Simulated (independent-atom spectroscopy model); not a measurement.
Computed as the mass-weighted sum of elemental attenuation coefficients from the Elam tables. Densities come from database cells, mostly DFT-relaxed, and some compounds are hypothetical. Photon energy 356 keV.

Problem. Order these materials by narrow-beam half-value layer (mm), smallest first.
A. ThAl₈Cr₄ (5.33 g/cm³)
B. ThCoSi₂ (8.39 g/cm³)
C. Th₅Pb₃ (11.418 g/cm³)
D. ThTe₂MoO₉ (6.02 g/cm³)
E. CeTh₃Al₂ (8.91 g/cm³)

Solution. C (1.86), E (2.57), B (3.11), D (5.96), A (6.98).
